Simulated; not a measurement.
Molecular dynamics on a 2×2×1 supercell (16 atoms) of InBi (NiAs type), relaxed with r2SCAN. Forces come from PBE: Langevin thermostat and barostat (NPT), 300 K, steps of 1.5 fs. Computed, non-magnetic; the trajectory is short and the cell small, so nothing here is a converged average. The structure comes from a prototype and may be hypothetical.

```yaml
crystal:
  lattice:
    - [8.6774461667, 1.0e-10, 0.0]
    - [-4.3387230834, 7.5148888203, 0.0]
    - [0.0, 0.0, 7.5883069545]
  atoms:
    - { symbol: In, position: [0.0, 0.0, 0.0] }
    - { symbol: In, position: [0.0, 0.0, 0.5] }
    - { symbol: Bi, position: [0.1666666667, 0.3333333333, 0.25] }
    - { symbol: Bi, position: [0.3333333333, 0.1666666667, 0.75] }
    - { symbol: In, position: [0.0, 0.5, 0.0] }
    - { symbol: In, position: [0.0, 0.5, 0.5] }
    - { symbol: Bi, position: [0.1666666667, 0.8333333333, 0.25] }
    - { symbol: Bi, position: [0.3333333333, 0.6666666667, 0.75] }
    - { symbol: In, position: [0.5, 0.0, 0.0] }
    - { symbol: In, position: [0.5, 0.0, 0.5] }
    - { symbol: Bi, position: [0.6666666667, 0.3333333333, 0.25] }
    - { symbol: Bi, position: [0.8333333333, 0.1666666667, 0.75] }
    - { symbol: In, position: [0.5, 0.5, 0.0] }
    - { symbol: In, position: [0.5, 0.5, 0.5] }
    - { symbol: Bi, position: [0.6666666667, 0.8333333333, 0.25] }
    - { symbol: Bi, position: [0.8333333333, 0.6666666667, 0.75] }
kpoints:
  mp_grid: { grid: [3, 3, 3] }
hamiltonian:
  xc: pbe
scf:
  occupations: { method: fermi_dirac, width: 0.026 }
md:
  ensemble: npt_langevin
  temperature: 300
  timestep: 1.5
  n_steps: 20
  initial_velocities: maxwell_boltzmann
  seed: 1087
```

Command: `dft run input.yaml --threads 4 --pin off --max-ram 3686MiB --backend cpu --events-out ev --progress --plain --runs-dir out`. It ended after 7.6 min on 4 threads of Arm Neoverse N1 (shared host), load about 0.9 per core; peak host memory 2.4 GiB.

```tsv
step	t (fs)	T (K)	free energy F from step 0 (meV/atom)	kinetic energy (meV/atom)	pressure (GPa)	volume (Å³/atom)	largest force (eV/Å)
0	0	281	0.0	36.4	1.43	30.93	0.00
1	1.5	274	0.0	35.4	1.43	30.93	0.02
2	3	278	0.0	36.0	1.42	30.94	0.03
3	4.5	286	-0.1	37.0	1.39	30.96	0.05
4	6	272	-0.3	35.1	1.34	30.99	0.06
5	7.5	263	-0.4	34.0	1.28	31.02	0.08
6	9	244	-0.5	31.6	1.22	31.07	0.10
7	10.5	228	-0.7	29.4	1.13	31.12	0.11
8	12	220	-0.9	28.5	1.04	31.19	0.13
9	13.5	220	-1.2	28.5	0.92	31.27	0.14
```

The temperature goes from 281 K to 220 K in 13.5 fs. The job's limit cut the run after 9 of 20 steps.

Positions (Å) and forces (eV/Å) at step 9:
```
cell (Å): 8.709 0.000 0.000; -4.355 7.542 0.000; 0.000 0.000 7.616
In  -0.024   0.012   0.015     0.120  -0.023  -0.054
In  -0.015   0.011   3.830     0.054  -0.023  -0.045
Bi  -0.005   2.504   1.895    -0.006   0.071   0.046
Bi   2.178   1.273   5.717    -0.009  -0.044  -0.009
In  -2.185   3.770  -0.009    -0.002  -0.019   0.101
In  -2.171   3.800   3.809    -0.050  -0.114  -0.047
Bi  -2.174   6.295   1.927    -0.054   0.019  -0.033
Bi  -0.011   5.026   5.708     0.051  -0.010  -0.082
In   4.336  -0.048  -0.021     0.024   0.110   0.048
In   4.379   0.015   3.793    -0.030  -0.058   0.054
Bi   4.331   2.492   1.914     0.083   0.055  -0.101
Bi   6.539   1.248   5.709    -0.081   0.066   0.010
In   2.159   3.776  -0.018     0.037  -0.020   0.038
In   2.192   3.792   3.795    -0.028  -0.022   0.037
Bi   2.193   6.281   1.883    -0.054  -0.005   0.040
Bi   4.373   5.032   5.728    -0.056   0.017  -0.002
```
